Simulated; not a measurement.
# O started on a N site next to a Si vacancy in β-Si3N4, 41 atoms, charge +1

All numbers below come from DFT, HSE06, PAW, plane waves (unnamed code).

Input file:

```yaml
crystal:
  lattice:
    - [7.624715, 0.000000, 0.000000]
    - [-3.812357, 6.603197, 0.000000]
    - [0.000000, 0.000000, 8.731299]
  atoms:
    - { symbol: Si, position: [0.172875, 0.769339, 0.084044] }
    - { symbol: Si, position: [0.174370, 0.775860, 0.417431] }
    - { symbol: Si, position: [0.173017, 0.768661, 0.750781] }
    - { symbol: Si, position: [0.230711, 0.401367, 0.084001] }
    - { symbol: Si, position: [0.230572, 0.392479, 0.417234] }
    - { symbol: Si, position: [0.230718, 0.401296, 0.750412] }
    - { symbol: Si, position: [0.588506, 0.822299, 0.085670] }
    - { symbol: Si, position: [0.588707, 0.822718, 0.749017] }
    - { symbol: Si, position: [0.825133, 0.233225, 0.250229] }
    - { symbol: Si, position: [0.825268, 0.232037, 0.584868] }
    - { symbol: Si, position: [0.823765, 0.226647, 0.917358] }
    - { symbol: Si, position: [0.770723, 0.599585, 0.253445], spin: 0.333 }
    - { symbol: Si, position: [0.771078, 0.599180, 0.581687], spin: 0.333 }
    - { symbol: Si, position: [0.769086, 0.597253, 0.917482] }
    - { symbol: Si, position: [0.413764, 0.174584, 0.250113] }
    - { symbol: Si, position: [0.414335, 0.174209, 0.583980] }
    - { symbol: Si, position: [0.409995, 0.175685, 0.917182] }
    - { symbol: N, position: [0.327333, 0.661598, 0.087785] }
    - { symbol: N, position: [0.309758, 0.648922, 0.416203], spin: 0.333 }
    - { symbol: N, position: [0.327482, 0.661089, 0.747562] }
    - { symbol: N, position: [0.672885, 0.340814, 0.252693] }
    - { symbol: N, position: [0.673105, 0.340444, 0.581665] }
    - { symbol: N, position: [0.670049, 0.336248, 0.917379] }
    - { symbol: N, position: [0.336160, 0.031197, 0.083289] }
    - { symbol: N, position: [0.335215, 0.034113, 0.416896] }
    - { symbol: N, position: [0.336715, 0.031014, 0.751144] }
    - { symbol: N, position: [0.970440, 0.298806, 0.083905] }
    - { symbol: N, position: [0.968233, 0.284782, 0.417463] }
    - { symbol: N, position: [0.970771, 0.299879, 0.751181] }
    - { symbol: N, position: [0.698499, 0.670451, 0.086649] }
    - { symbol: N, position: [0.698545, 0.670515, 0.748305] }
    - { symbol: N, position: [0.653561, 0.981754, 0.236755], spin: 0.333 }
    - { symbol: N, position: [0.650115, 0.981778, 0.598358], spin: 0.333 }
    - { symbol: N, position: [0.664327, 0.964304, 0.917601] }
    - { symbol: N, position: [0.031286, 0.709599, 0.250706] }
    - { symbol: N, position: [0.031525, 0.709638, 0.584251] }
    - { symbol: N, position: [0.030263, 0.704764, 0.917402] }
    - { symbol: N, position: [0.303576, 0.327380, 0.249112] }
    - { symbol: N, position: [0.303647, 0.327028, 0.584980] }
    - { symbol: N, position: [0.302010, 0.329302, 0.917095] }
    - { symbol: O, position: [0.711017, 0.663628, 0.417803], spin: 0.333 }
  symmetry: { detect: false }
kpoints:
  mp_grid: { grid: [1, 1, 1], shift: [0.25, 0.25, 0.25] }
hamiltonian:
  xc: hse06
total_charge: 1
magnetization:
  spin_polarized: true
scf:
  occupations: { method: fermi_dirac, width: 0.01 }
output:
  forces: true
  eigenvalues: true
  populations: true
  charged_corrections: { epsilon: 8 }
  eigenstates: { kpoints: [[0.25, 0.25, 0.25]], e_range: [-6.0, 6.0], localisation: true }
  write_density: true
  write_potential: true
  elf: true
  volumetric_format: npy
```

Launch command:

```sh
dft run in.yaml --threads 2 --pin off --max-ram 30400MiB --runs-dir r --events-out ev --progress --plain --backend cuda --devices 0, --max-vram 18GiB
```

Output (machine lines and repeated set-up lines are left out; […] marks rows cut from tables):

```
Pseudopotentials: kind: paw
Functional definition: HSE06
  parameter a = 0.25
  parameter omega = 0.11/bohr
  exchange = pbe_x - a*pbe_x_sr(omega) + a*exact_x_sr(omega)
  correlation = pbe_c
Crystal: 41 atoms, lattice volume = 439.599 Å³
Basis set: ecut = 420 eV, 8663 PW (Γ), exchange–correlation on 108×108×120 points (8 copies of the dense FFT grid, shifted against one another)
Bands: 136, of which v1, the nominal top of the filled ones, is band 94 counted from 1 (93 counted from 0)
Symmetry: 1 space group operations
k-points: 1
Non-local potential: Si, projectors of the file, l = 0: 2, l = 1: 2, l = 2: 2
Non-local potential: N, projectors of the file, l = 0: 2, l = 1: 2, l = 2: 1
Non-local potential: O, projectors of the file, l = 0: 2, l = 1: 2, l = 2: 1
PAW form: soft (Blöchl's): semilocal exchange-correlation on the pseudo side does not see the compensation charge
PAW frozen core: Si, regenerated for the run's functional, and the local potential with it (the file was generated under x = pbe(κ = 0.804, μ = 0.2195149727645171), c = pbe(β = 0.06672455060314922))
PAW frozen core: N, regenerated for the run's functional, and the local potential with it (the file was generated under x = pbe(κ = 0.804, μ = 0.2195149727645171), c = pbe(β = 0.06672455060314922))
PAW frozen core: O, regenerated for the run's functional, and the local potential with it (the file was generated under x = pbe(κ = 0.804, μ = 0.2195149727645171), c = pbe(β = 0.06672455060314922))
PAW one-centre angular grid: Si, 110 points (default); XC on 64 Gauss nodes
PAW one-centre angular grid: N, 110 points (default); XC on 64 Gauss nodes
PAW one-centre angular grid: O, 110 points (default); XC on 96 Gauss nodes
Initial density: superposition of atomic densities (chi_scale 0.1, normalization cell, long waves kept (reshape's long-wave potential 0.34 eV rms))
Starting moments: Σ|m| = 1.998 μB on 6 of 41 sites
Initial wavefunctions: pseudopotential atomic-orbital guess
Functional: x = pbe(κ = 0.804, μ = 0.2195149727645171), c = pbe(β = 0.06672455060314922), warm-up for x = pbe(κ = 0.804, μ = 0.2195149727645171) + 0.25 (exact − pbe) at short range (hse, ω = 0.20786987370883472 Å⁻¹), c = pbe(β = 0.06672455060314922); HSE06 as pw.x's `hse` composes it (authors' and Libxc's form: `xc: wpbeh`)
iter 1 solved again at ethr=7.12e-2 eV; its pass at ethr=1.00e-1 eV (dr2=1.34e2 eV) is discarded
SCF iter   1: F=—  HF=-20285.417670 eV  |F-HF|=—  |Δ(HF+E_count)|=         —  Δρ=8.38e-2 (↑8.00e-2 ↓8.38e-2)  dr2=1.34e2  dr2_m=6.53e-1  M=1.993 μB ∫|m|=2.087 μB  β_m=0.30  ethr=7.12e-2  ⟨swp⟩=2.0  Hψ=1504  notcnv=0
preconditioner: auto → none  [insulator: Δε(μ)=0.109 eV  Ē_g=15.181 eV  σ=0.010 eV  W_gap=0.99  n_scr=96 (ndim 8)  ℏωp=24.3 eV  f_vac=0.012  D(μ)=1.06/eV (n_scr^D=0)]
SCF iter   2: F=—  HF=-20260.336406 eV  |F-HF|=—  |Δ(HF+E_count)|=    2.51e1  Δρ=5.44e-2 (↑3.87e-2 ↓5.44e-2)  dr2=5.27e1  dr2_m=6.59e-1  M=2.000 μB ∫|m|=2.119 μB  β_m=0.30  ethr=7.11e-2  ⟨swp⟩=5.0  Hψ=675  notcnv=0
SCF iter   3: F=—  HF=-20257.551366 eV  |F-HF|=—  |Δ(HF+E_count)|=    2.79e0  Δρ=4.32e-2 (↑4.12e-2 ↓4.32e-2)  dr2=5.47e1  dr2_m=2.90e-1  M=0.000 μB ∫|m|=0.460 μB  β_m=0.30  ethr=2.80e-2  ⟨swp⟩=6.0  Hψ=709  notcnv=0
SCF iter   4: F=—  HF=-20253.007450 eV  |F-HF|=—  |Δ(HF+E_count)|=    4.54e0  Δρ=3.07e-2 (↑2.78e-2 ↓3.07e-2)  dr2=2.63e1  dr2_m=1.14e-1  M=0.035 μB ∫|m|=0.656 μB  β_m=0.30  ethr=2.80e-2  ⟨swp⟩=4.0  Hψ=565  notcnv=0
SCF iter   5: F=—  HF=-20252.062718 eV  |F-HF|=—  |Δ(HF+E_count)|=   9.45e-1  Δρ=2.82e-2 (↑1.93e-2 ↓2.82e-2)  dr2=1.46e1  dr2_m=2.80e-1  M=1.968 μB ∫|m|=2.001 μB  β_m=0.30  ethr=1.40e-2  ⟨swp⟩=6.0  Hψ=612  notcnv=0  defer=2
SCF iter   6: F=—  HF=-20251.988881 eV  |F-HF|=—  |Δ(HF+E_count)|=   7.38e-2  Δρ=2.19e-2 (↑2.05e-2 ↓2.19e-2)  dr2=1.44e1  dr2_m=7.48e-2  M=0.483 μB ∫|m|=0.720 μB  β_m=0.30  ethr=7.76e-3  ⟨swp⟩=4.0  Hψ=567  notcnv=0
SCF iter   7: F=—  HF=-20251.552080 eV  |F-HF|=—  |Δ(HF+E_count)|=   4.37e-1  Δρ=2.38e-2 (↑2.25e-2 ↓2.38e-2)  dr2=2.14e1  dr2_m=5.38e-2  M=0.384 μB ∫|m|=0.579 μB  β_m=0.30  ethr=7.64e-3  ⟨swp⟩=3.0  Hψ=558  notcnv=0
SCF iter   8: F=—  HF=-20252.595629 eV  |F-HF|=—  |Δ(HF+E_count)|=    1.04e0  Δρ=3.19e-2 (↑3.19e-2 ↓2.98e-2)  dr2=3.98e1  dr2_m=6.99e-2  M=0.000 μB ∫|m|=0.320 μB  β_m=0.30  ethr=7.64e-3  ⟨swp⟩=3.0  Hψ=552  notcnv=0
SCF iter   9: F=—  HF=-20251.000300 eV  |F-HF|=—  |Δ(HF+E_count)|=    1.60e0  Δρ=1.24e-2 (↑1.12e-2 ↓1.24e-2)  dr2=4.70e0  dr2_m=2.72e-2  M=0.028 μB ∫|m|=0.391 μB  β_m=0.30  ethr=7.64e-3  ⟨swp⟩=2.0  Hψ=544  notcnv=0
SCF iter  10: F=—  HF=-20250.812497 eV  |F-HF|=—  |Δ(HF+E_count)|=   1.88e-1  Δρ=7.32e-3 (↑7.32e-3 ↓6.94e-3)  dr2=5.61e-1  dr2_m=1.30e-1  M=1.650 μB ∫|m|=1.659 μB  β_m=0.30  ethr=2.50e-3  ⟨swp⟩=2.0  Hψ=544  notcnv=0
SCF iter  11: F=—  HF=-20250.854433 eV  |F-HF|=—  |Δ(HF+E_count)|=   4.19e-2  Δρ=9.20e-3 (↑5.89e-3 ↓9.20e-3)  dr2=5.75e-1  dr2_m=1.76e-1  M=1.953 μB ∫|m|=1.969 μB  β_m=0.30  ethr=2.98e-4  ⟨swp⟩=7.0  Hψ=617  notcnv=0  defer=2
iter 12 solved again at ethr=2.04e-5 eV; its pass at ethr=2.98e-4 eV (dr2=3.84e-2 eV) is discarded
SCF iter  12: F=—  HF=-20250.886312 eV  |F-HF|=—  |Δ(HF+E_count)|=   3.19e-2  Δρ=6.17e-3 (↑5.26e-3 ↓6.17e-3)  dr2=3.94e-2  dr2_m=1.23e-1  M=2.006 μB ∫|m|=2.038 μB  β_m=0.30  ethr=2.04e-5  ⟨swp⟩=7.0  Hψ=1257  notcnv=0
SCF iter  13: F=—  HF=-20250.932954 eV  |F-HF|=—  |Δ(HF+E_count)|=   4.66e-2  Δρ=5.91e-3 (↑5.91e-3 ↓4.84e-3)  dr2=1.78e-1  dr2_m=9.54e-2  M=2.127 μB ∫|m|=2.176 μB  β_m=0.30  ethr=2.04e-5  ⟨swp⟩=7.0  Hψ=727  notcnv=0  defer=1
SCF iter  14: F=—  HF=-20250.963231 eV  |F-HF|=—  |Δ(HF+E_count)|=   3.03e-2  Δρ=5.52e-3 (↑4.00e-3 ↓5.52e-3)  dr2=5.99e-2  dr2_m=8.67e-2  M=2.151 μB ∫|m|=2.230 μB  β_m=0.30  ethr=2.04e-5  ⟨swp⟩=6.0  Hψ=691  notcnv=0
SCF iter  15: F=—  HF=-20250.991518 eV  |F-HF|=—  |Δ(HF+E_count)|=   2.83e-2  Δρ=4.77e-3 (↑4.29e-3 ↓4.77e-3)  dr2=3.25e-2  dr2_m=7.74e-2  M=2.299 μB ∫|m|=2.399 μB  β_m=0.30  ethr=2.04e-5  ⟨swp⟩=3.5  Hψ=588  notcnv=0
SCF iter  16: F=—  HF=-20251.022051 eV  |F-HF|=—  |Δ(HF+E_count)|=   3.05e-2  Δρ=4.67e-3 (↑4.67e-3 ↓3.88e-3)  dr2=1.69e-1  dr2_m=5.73e-2  M=2.237 μB ∫|m|=2.434 μB  β_m=0.30  ethr=1.73e-5  ⟨swp⟩=5.5  Hψ=654  notcnv=0
Mixer restart at iter 16: flushing history
spin-set hold released at iteration 16 (site moments' squared step at or under half its running peak, from the soft ceiling on): the magnetisation degrees of freedom join the quasi-Newton model from the next iteration; the mixer history was flushed
SCF iter  17: F=—  HF=-20251.247578 eV  |F-HF|=—  |Δ(HF+E_count)|=   2.26e-1  Δρ=1.34e-2 (↑7.68e-3 ↓1.34e-2)  dr2=3.60e0  dr2_m=1.27e-1  M=2.405 μB ∫|m|=2.628 μB  β_m=0.10  ethr=1.73e-5  ⟨swp⟩=6.0  Hψ=961  notcnv=0  recentre
SCF iter  18: F=—  HF=-20251.027692 eV  |F-HF|=—  |Δ(HF+E_count)|=   2.20e-1  Δρ=4.22e-3 (↑4.22e-3 ↓3.85e-3)  dr2=8.11e-2  dr2_m=5.76e-2  M=2.250 μB ∫|m|=2.484 μB  β_m=0.09  ethr=1.73e-5  ⟨swp⟩=6.0  Hψ=932  notcnv=0
Initial density: handed on by an earlier stage of this run
Starting moments: Σ|m| = 1.998 μB on 6 of 41 sites; this step starts from the density that it was given
Initial wavefunctions: those handed on with the density
Functional: x = pbe(κ = 0.804, μ = 0.2195149727645171) + 0.25 (exact − pbe) at short range (hse, ω = 0.20786987370883472 Å⁻¹), c = pbe(β = 0.06672455060314922); HSE06 as pw.x's `hse` composes it (authors' and Libxc's form: `xc: wpbeh`)
Exchange kernel: α = 0.2500, screened, ω = 0.2079 Å⁻¹, Wigner–Seitz truncation, v(0) = 745.9571 eV·Å³, q-mesh 1×1×1, nearest image of the exchange supercell L = 7.62 Å, pair-density grid 36×36×45, without the augmentation charges, whose exchange is taken in its separable form (sized by the pseudopotential files, 45×45×60 at the most)
Frozen-core exchange: fock
preconditioner: auto → none  [insulator: Δε(μ)=1.086 eV  Ē_g=16.296 eV  σ=0.010 eV  W_gap=1.00  n_scr=96 (ndim 8)  ℏωp=24.3 eV  f_vac=0.039  D(μ)=0.00/eV (n_scr^D=0)]
hybrid outer 1: dexx = +6.595e-1 eV, tail = 1.70e-3 eV
preconditioner: auto → none  [insulator: Δε(μ)=1.091 eV  Ē_g=16.324 eV  σ=0.010 eV  W_gap=1.00  n_scr=96 (ndim 8)  ℏωp=24.3 eV  f_vac=0.041  D(μ)=0.00/eV (n_scr^D=0)]
SCF iter  18: F=—  HF=-20259.580516 eV  |F-HF|=—  |Δ(HF+E_count)|=   1.46e-9  Δρ=3.43e-7 (↑3.43e-7 ↓2.48e-7)  dr2=1.10e-9  dr2_m=1.83e-10  M=2.000 μB ∫|m|=4.141 μB  β_m=0.73  ethr=1.25e-12 (applied; sched 1.12e-12)  ⟨swp⟩=6.0  Hψ=622  notcnv=0  defer=2
SCF iter  19: F=—  HF=-20259.580516 eV  |F-HF|=—  |Δ(HF+E_count)|=   1.24e-9  Δρ=2.54e-7 (↑2.54e-7 ↓2.03e-7)  dr2=7.29e-10  dr2_m=1.13e-10  M=2.000 μB ∫|m|=4.141 μB  β_m=0.75  ethr=1.23e-12 (applied; sched 1.00e-12)  ⟨swp⟩=3.5  Hψ=619  notcnv=0
SCF iter  20: F=—  HF=-20259.580516 eV  |F-HF|=—  |Δ(HF+E_count)|=  9.02e-10  Δρ=2.01e-7 (↑1.72e-7 ↓2.01e-7)  dr2=7.44e-10  dr2_m=6.31e-11  M=2.000 μB ∫|m|=4.141 μB  β_m=0.69  ethr=1.20e-12 (applied; sched 1.00e-12)  ⟨swp⟩=4.0  Hψ=606  notcnv=0
SCF iter  21: F=-20259.580516 eV  HF=-20259.580516 eV  |F-HF|=1.75e-10  |Δ(HF+E_count)|=  4.22e-10  Δρ=1.40e-7 (↑8.62e-8 ↓1.40e-7)  dr2=2.59e-10  dr2_m=2.67e-11  M=2.000 μB ∫|m|=4.141 μB  ethr=1.11e-12 (applied; sched 1.00e-12)  ⟨swp⟩=3.0  Hψ=544  notcnv=0
SCF 3 converged in 21 iterations: F = -20259.580516 eV  dr2 = 2.59e-10
  Residual-converged pass: ⟨swp⟩=3.0  Hψ=483  notcnv=0  max |occ|·‖R‖ = 2.4e-7 eV (tolerance 2.7e-7 eV)  dr2=2.65e-10  dr2_m=2.68e-11  dr2_onsite=5.97e-12  max |Δocc| = 0.0e0
  greatest PAW one-centre occupation: 0.867 electrons in one spin orbital (limit 2), on the O atom at site 40 (counted from 0), in its partial waves of l = 0
hybrid outer 2: dexx = +2.265e-3 eV, tail = 2.72e-6 eV, Δε = 4.87e-3 eV (about 4.37e-4 eV left of the loop's levels), ΔF = 4.06e-2 eV/Å (tail 9.06e-3)
SCF iter   1: F=—  HF=-20259.580521 eV  |F-HF|=—  |Δ(HF+E_count)|=         —  Δρ=2.11e-6 (↑1.71e-6 ↓2.11e-6)  dr2=1.12e-8  dr2_m=9.86e-9  M=2.000 μB ∫|m|=4.141 μB  β_m=0.30  ethr=1.77e-9  ⟨swp⟩=12.0  Hψ=644  notcnv=0
preconditioner: auto → none  [insulator: Δε(μ)=1.090 eV  Ē_g=16.324 eV  σ=0.010 eV  W_gap=1.00  n_scr=96 (ndim 8)  ℏωp=24.3 eV  f_vac=0.041  D(μ)=0.00/eV (n_scr^D=0)]
SCF iter   2: F=—  HF=-20259.580521 eV  |F-HF|=—  |Δ(HF+E_count)|=   1.88e-8  Δρ=1.98e-6 (↑1.78e-6 ↓1.98e-6)  dr2=8.79e-9  dr2_m=9.46e-9  M=2.000 μB ∫|m|=4.141 μB  β_m=0.65  ethr=3.43e-12  ⟨swp⟩=6.0  Hψ=604  notcnv=0  defer=2
SCF iter   3: F=—  HF=-20259.580521 eV  |F-HF|=—  |Δ(HF+E_count)|=   1.19e-8  Δρ=1.19e-6 (↑1.19e-6 ↓1.16e-6)  dr2=4.31e-9  dr2_m=3.94e-9  M=2.000 μB ∫|m|=4.141 μB  β_m=0.82  ethr=2.98e-12  ⟨swp⟩=6.0  Hψ=572  notcnv=0  defer=1
SCF iter   4: F=—  HF=-20259.580521 eV  |F-HF|=—  |Δ(HF+E_count)|=   1.37e-8  Δρ=9.05e-7 (↑7.94e-7 ↓9.05e-7)  dr2=1.22e-8  dr2_m=1.36e-9  M=2.000 μB ∫|m|=4.141 μB  β_m=0.77  ethr=1.36e-12 (applied; sched 1.13e-12)  ⟨swp⟩=6.0  Hψ=688  notcnv=0  defer=1
SCF iter   5: F=—  HF=-20259.580521 eV  |F-HF|=—  |Δ(HF+E_count)|=   4.14e-9  Δρ=5.90e-7 (↑5.90e-7 ↓5.78e-7)  dr2=4.12e-9  dr2_m=8.15e-10  M=2.000 μB ∫|m|=4.141 μB  β_m=0.87  ethr=1.39e-12 (applied; sched 1.13e-12)  ⟨swp⟩=6.0  Hψ=693  notcnv=0  defer=1
SCF iter   6: F=—  HF=-20259.580521 eV  |F-HF|=—  |Δ(HF+E_count)|=   8.67e-9  Δρ=5.61e-7 (↑4.76e-7 ↓5.61e-7)  dr2=4.50e-9  dr2_m=4.80e-10  M=2.000 μB ∫|m|=4.141 μB  β_m=0.85  ethr=1.35e-12 (applied; sched 1.13e-12)  ⟨swp⟩=6.0  Hψ=683  notcnv=0  defer=1
SCF iter   7: F=—  HF=-20259.580521 eV  |F-HF|=—  |Δ(HF+E_count)|=   5.74e-9  Δρ=4.37e-7 (↑3.68e-7 ↓4.37e-7)  dr2=3.51e-9  dr2_m=1.82e-10  M=2.000 μB ∫|m|=4.141 μB  β_m=0.72  ethr=1.37e-12 (applied; sched 1.13e-12)  ⟨swp⟩=6.0  Hψ=691  notcnv=0  defer=1
SCF iter   8: F=—  HF=-20259.580521 eV  |F-HF|=—  |Δ(HF+E_count)|=   2.80e-9  Δρ=2.45e-7 (↑1.73e-7 ↓2.45e-7)  dr2=7.36e-10  dr2_m=7.44e-11  M=2.000 μB ∫|m|=4.141 μB  β_m=0.77  ethr=1.37e-12 (applied; sched 1.13e-12)  ⟨swp⟩=6.0  Hψ=689  notcnv=0  defer=1
SCF iter   9: F=—  HF=-20259.580521 eV  |F-HF|=—  |Δ(HF+E_count)|=  7.75e-10  Δρ=1.45e-7 (↑1.26e-7 ↓1.45e-7)  dr2=3.12e-10  dr2_m=2.79e-11  M=2.000 μB ∫|m|=4.141 μB  β_m=0.81  ethr=1.11e-12 (applied; sched 1.00e-12)  ⟨swp⟩=3.0  Hψ=560  notcnv=0
SCF iter  10: F=-20259.580521 eV  HF=-20259.580521 eV  |F-HF|=1.42e-10  |Δ(HF+E_count)|=  5.02e-10  Δρ=9.57e-8 (↑6.65e-8 ↓9.57e-8)  dr2=2.04e-10  dr2_m=7.54e-12  M=2.000 μB ∫|m|=4.141 μB  ethr=1.18e-12 (applied; sched 1.00e-12)  ⟨swp⟩=4.0  Hψ=598  notcnv=0
SCF 4 converged in 10 iterations: F = -20259.580521 eV  dr2 = 2.04e-10
  Residual-converged pass: ⟨swp⟩=3.0  Hψ=471  notcnv=0  max |occ|·‖R‖ = 2.6e-7 eV (tolerance 2.7e-7 eV)  dr2=2.08e-10  dr2_m=7.70e-12  dr2_onsite=3.76e-12  max |Δocc| = 0.0e0
hybrid outer 3: dexx = +5.303e-7 eV, tail = 2.52e-9 eV, Δε = 8.42e-5 eV (about 1.26e-5 eV left of the loop's levels), ΔF = 1.27e-3 eV/Å (tail 2.26e-4)
NSCF: frozen V_eff on 1 k-points
this state was not tested for a lower state beside it, because the functional holds exact exchange (a hybrid, or Hartree-Fock), whose exchange loop this test does not read (fock_operator); the stability check (scf.self_checks: high) cannot read this state: a pseudopotential is PAW: the check reads norm-conserving sets alone
hybrid SCF converged: 3 outer / 42 inner (+41 warm-up), last move |dexx| = 5.30e-7 eV, tail = 2.52e-9 eV
Magnetization: 2.0000 μB (95.0000 up, 93.0000 down)
Absolute magnetization: 4.1472 μB (∫|ρ↑−ρ↓|, with the PAW one-centre terms)
Spin contamination: 0.9990 ħ² per cell (⟨S²⟩ above its minimum at these occupations)
Per-site moments (μB) at R_I (Å): [(-0.00027710402803125356, 0.7143225452717138), (-0.002843687377662629, 0.7104757999634452), (-0.0004135236556310914, 0.7138859004051618), (-0.0004143237734609866, 0.714216315894424), (-0.003349528099946825, 0.712410193360226), (-0.00014079231439815672, 0.7137277180119133), (-0.0014055768973057954, 0.6977649401202406), (0.0006755011989047105, 0.6967022898100839),
Free energy (F): -20259.580521 eV
Harris-Foulkes:  -20259.580521 eV  (|F-HF|=1.42e-10)
Internal energy: -20259.580521 eV  (E = F + TS)
E sigma→0 (E₀):  -20259.580521 eV
Fermi energy:    6.949887 eV
--- Per-component energies (eV) ---
  E_band       = -220.929098
  E_kinetic    = 4029.228461
  E_local      = -6754.494309  (includes V_loc(G=0)·N_el)
  E_nonlocal   = 1477.263392
  E_hartree    = 2265.295723
  E_xc         = -1957.698631
  E_vxc        = -2153.517590  (∫ρ·V_xc dr)
  E_exx        = -443.584968  (= α·E_x^exact, valence–valence)
  E_paw        = -11844.179527  (= ΣΔE_a)
  E_vpaw       = -462.835321  (= ΣTr[D̂ρ^β])
  E_aug_tail   = 0.004834  (compensation charges beyond the density's cutoff)
  E_ewald      = -7029.874485
  E_core_change = -1.541011  (= ΣΔE_core)
  E_smearing   = -0.000000  (= −TS)
  E_closure    = 0.000000  (closes the sum)
  E_deformation_potential = 15.690725  (in the stress; not in F)
  Σ components = -20259.580521   (vs F -20259.580521, Δ=0.00e0)
--- Forces (eV/Å), atoms counted from 1 ---
  atom   1  Si    -0.01283052     0.10012199    -0.25154528
  atom   2  Si    -1.42062000     1.22821046     0.00084531
  atom   3  Si    -0.00910065     0.20057496     0.25482950
  atom   4  Si    -0.23273706    -0.19397862    -0.18416449
  atom   5  Si     0.76353310    -1.69842197     0.01357461
  atom   6  Si    -0.23950916    -0.24188145     0.13944536
  atom   7  Si    -0.00809515    -0.13483150    -1.11171826
  atom   8  Si     0.21390127    -0.19179273     1.03934867
  atom   9  Si    -0.12002277     0.90693335    -0.68630676
  atom  10  Si    -0.11633934     0.84428981     0.62696011
  atom  11  Si    -0.12658545     0.16299719    -0.01403101
  atom  12  Si     0.05455292    -0.48073026    -0.10413333
  atom  13  Si    -0.01646964    -0.49435590     0.21626335
  atom  14  Si     0.12269165    -0.38529497    -0.09711361
  atom  15  Si    -0.15026182     0.35802612    -0.03706873
  atom  16  Si    -0.07119973     0.30879876     0.09485718
  atom  17  Si     0.30664106     0.28763784    -0.05790034
  atom  18  N      0.02641655     0.13131911     0.34124456
  atom  19  N     -0.01444559     0.00127506    -0.02716449
  atom  20  N      0.02718856     0.17705070    -0.35326068
  atom  21  N     -0.05748645    -0.31209245    -0.02577262
  atom  22  N      0.01865455    -0.26583204     0.04303413
  atom  23  N     -0.07452956     0.01940848     0.02120925
  atom  24  N      0.16190963    -0.11249133     0.30659042
  atom  25  N      0.04140676    -0.39560498    -0.03487484
  atom  26  N      0.09687658    -0.13365230    -0.24586447
  atom  27  N      0.23598914     0.03896412     0.20041458
  atom  28  N      0.20377010     0.16096019     0.00454961
  atom  29  N      0.24469971     0.06168484    -0.14106257
  atom  30  N     -0.09843712     0.32674483     0.41009878
  atom  31  N     -0.06363050     0.26879836    -0.37156284
  atom  32  N      0.18674935    -0.51124058     0.60513432
  atom  33  N     -0.01067615    -0.30629281    -0.49774324
  atom  34  N     -0.06991163    -0.35383430    -0.08645756
  atom  35  N      0.30238024    -0.04911085     0.30666014
  atom  36  N      0.37422910    -0.03170534    -0.35562015
  atom  37  N      0.04518937     0.07964625     0.01468132
  atom  38  N     -0.26466410     0.27719734     0.30841211
  atom  39  N     -0.29402180     0.28884167    -0.28772227
  atom  40  N     -0.09307900     0.04795134     0.05731053
  atom  41  O      0.13786765     0.01571521    -0.03436074
  max |Σ_I F_I| component: 1.55e-5 eV/Å
--- Charged-cell corrections in eV (Makov–Payne, q = +1.000 e, ε = 8.000) ---
  F (periodic)     = -20259.580521  (uncorrected; the corrections below are reported, never added to it)
  E_corr1          = +0.333537  (monopole, q²α_M/2εL)
  F Makov-Payne    = -20259.246983  (F + E_corr1; no measured alignment; for a localised charge, not one spread in a band: unchecked)
--- Band table (eV) ---
  k-point 0 ↑: bands = ["-14.9759", "-12.6254", "-12.1446", "-11.9358", "-11.6325", "-11.3952", "-11.1384", "-11.0090", "-10.7277", "-10.5432", "-10.3364", "-10.2552", "-10.0674", "-9.8719", "-9.7649", "-9.6155", "-9.4682", "-9.3714", "-9.2871", "-9.2170", "-9.1233", "-9.0184", "-8.9100", "-8.2399", "-3.4013", "-3.0702", "-3.0116", "-2.7217", "-2.4842", "-2.2990", "-2.2059", "-1.9654", "-1.7762",  …
  k-point 0 ↓: bands = ["-14.9701", "-12.3548", "-11.9190", "-11.8132", "-11.5317", "-11.3362", "-11.0224", "-10.6667", "-10.4807", "-10.4054", "-10.2431", "-10.1018", "-9.9444", "-9.7931", "-9.5647", "-9.4138", "-9.3274", "-9.2409", "-9.1688", "-9.0687", "-8.9903", "-8.8937", "-8.6839", "-8.2306", "-3.3361", "-3.0369", "-2.9541", "-2.6842", "-2.4535", "-2.2266", "-2.1798", "-1.9051", "-1.7573", " …
--- Löwdin populations: 41 sites ---
  site symbol       q [e]    m [muB]
     0     Si      2.4934    -0.0057
     1     Si      2.4922    -0.0395
[…]
    39      N      5.9864     0.0057
    40      O      6.7735     0.0022
  spilling = 0.014408 (of n_electrons = 188.000000)
```

Absolute energies hang on the potentials; compare differences alone.

The atoms are those of an earlier PBEsol relaxation. One k point and one spin start were run, so the state needn't be the lowest, and an added charge can sit in a band of the host.

Time: 60 s of wall time on one NVIDIA H100 with 2 processor threads, on a host shared with other runs; peak host memory 1.7 GiB.
